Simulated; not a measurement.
The end point of a relaxation of TiSi. These are r2SCAN (plane waves to 500 eV, PAW, scalar-relativistic) values and carry that method's errors.

```
CELL_PARAMETERS angstrom
      6.50551     0.00000     0.00000
      0.00000     3.63226     0.00000
      0.00000     0.00000     4.98999
ATOMIC_POSITIONS crystal
  Ti 0.67585 0.75000 0.62833
  Ti 0.82415 0.25000 0.12833
  Ti 0.32415 0.25000 0.37167
  Ti 0.17585 0.75000 0.87167
  Si 0.54404 0.75000 0.14472
  Si 0.95596 0.25000 0.64472
  Si 0.45596 0.25000 0.85528
  Si 0.04404 0.75000 0.35528
```

Q: Find the space group and the Wyckoff positions (tolerance 0.01 Å).

A: Space group Pnma (No. 62); a = 6.5055 Å, b = 3.6323 Å, c = 4.9900 Å, α = β = γ = 90.00°

```
atom  site  symmetry       x       y       z
----  ----  --------  ------  ------  ------
Ti      4c       .m.  0.3241  0.2500  0.3717
Si      4c       .m.  0.0440  0.7500  0.3553
```

Q: Give the shortest distances between elements (the closest pairs, up to four, under 3.6 Å).

A: Si–Si 2.39 Å; Si–Ti 2.56 Å; Ti–Ti 3.19 Å.

The volume per atom is 14.74 Å³, the band gap is zero (metallic) and the density of states at the Fermi level comes out as about 0.22 states/eV/atom (0.05 eV Fermi–Dirac broadening, 7×13×9 k-mesh).

No spin polarisation in the result.

The run could not lose the symmetry of its start; a randomly shaken copy of 8 atoms returns to this structure.

The first start was generated by placing the elements on the sites of a structure type. Materials Project lists a structure of TiSi in the same space group, Pnma (No. 62); the sites were not compared with it, nor with measured phases.
